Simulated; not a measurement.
Scan of one atom of the cell for IrO2 (rutile)

IrO$_{2}$ (rutile)

```
CELL_PARAMETERS angstrom
      4.52926     0.00000     0.00000
      0.00000     4.52926     0.00000
      0.00000     0.00000     3.17980
ATOMIC_POSITIONS crystal
  Ir 0.00000 0.00000 0.00000
  Ir 0.50000 0.50000 0.50000
  O  0.30843 0.30843 0.00000
  O  0.80843 0.19157 0.50000
  O  0.19157 0.80843 0.50000
  O  0.69157 0.69157 0.00000
```

In this cell atom 1 (Ir, nearest neighbour O at 1.976 Å; its periodic images, 3.2 Å or more away, move with it) is moved by s along Cartesian x, unit vector (1.000, 0.000, 0.000); all other atoms and the cell stay fixed.

Calculation: PBE (plane waves to 420 eV, PAW, scalar-relativistic). k mesh 8×8×12 (Γ-centred), Fermi-Dirac smearing 0.05 eV. Energies are smeared free energies. Stress and pressure are positive under compression. With partly filled bands, energies and forces of such displacements shift with the k mesh and the smearing. F∥ is the force on the atom along that direction. F⊥ is the part of the force across the line. IrO2 is run without spin polarisation and with no Hubbard U. IrO2 was relaxed with its symmetry unable to fall. Spin-orbit coupling is left out, though Ir is heavy. ΔE is measured from the undisplaced structure.

```json
[
 {"s (Å)": "-0.400", "ΔE (meV/cell)": "2637", "F∥ (eV/Å)": "12.454", "|F⊥| (eV/Å)": "1.126", "P (GPa)": "16.3"},
 {"s (Å)": "-0.320", "ΔE (meV/cell)": "1721", "F∥ (eV/Å)": "10.397", "|F⊥| (eV/Å)": "0.203", "P (GPa)": "10.6"},
 {"s (Å)": "-0.240", "ΔE (meV/cell)": "982", "F∥ (eV/Å)": "8.033", "|F⊥| (eV/Å)": "0.230", "P (GPa)": "6.1"},
 {"s (Å)": "-0.160", "ΔE (meV/cell)": "441", "F∥ (eV/Å)": "5.467", "|F⊥| (eV/Å)": "0.324", "P (GPa)": "2.7"},
 {"s (Å)": "-0.080", "ΔE (meV/cell)": "111", "F∥ (eV/Å)": "2.767", "|F⊥| (eV/Å)": "0.211", "P (GPa)": "0.7"},
 {"s (Å)": "0.000", "ΔE (meV/cell)": "0", "F∥ (eV/Å)": "0.000", "|F⊥| (eV/Å)": "0.000", "P (GPa)": "0.0"},
 {"s (Å)": "0.080", "ΔE (meV/cell)": "111", "F∥ (eV/Å)": "-2.767", "|F⊥| (eV/Å)": "0.211", "P (GPa)": "0.7"},
 {"s (Å)": "0.160", "ΔE (meV/cell)": "441", "F∥ (eV/Å)": "-5.467", "|F⊥| (eV/Å)": "0.324", "P (GPa)": "2.7"},
 {"s (Å)": "0.240", "ΔE (meV/cell)": "982", "F∥ (eV/Å)": "-8.033", "|F⊥| (eV/Å)": "0.230", "P (GPa)": "6.1"},
 {"s (Å)": "0.320", "ΔE (meV/cell)": "1721", "F∥ (eV/Å)": "-10.397", "|F⊥| (eV/Å)": "0.203", "P (GPa)": "10.6"},
 {"s (Å)": "0.400", "ΔE (meV/cell)": "2637", "F∥ (eV/Å)": "-12.454", "|F⊥| (eV/Å)": "1.126", "P (GPa)": "16.3"}
]
```

Read from the data:

Energy at s = 0.400 Å: 2637 meV/cell
Force along the line at s = -0.400 Å: 12.5 eV/Å
Symmetry of the curve: even: the same for both signs
Shape of the curve: a single well with its minimum at or next to zero displacement
Force constant k = d²E/ds² at s = 0 (finite differences): 34.7 eV/Å²
Harmonic estimate at the end of the scan: ½ks² = 2778 meV/cell against the computed 2637 meV/cell, so the well is softer than harmonic there

The 11 points together took around 6 core-minutes (rough).

(A displaced cell: forces are minus the slopes of the energy, force constants its curvatures, and phonons follow from these.)
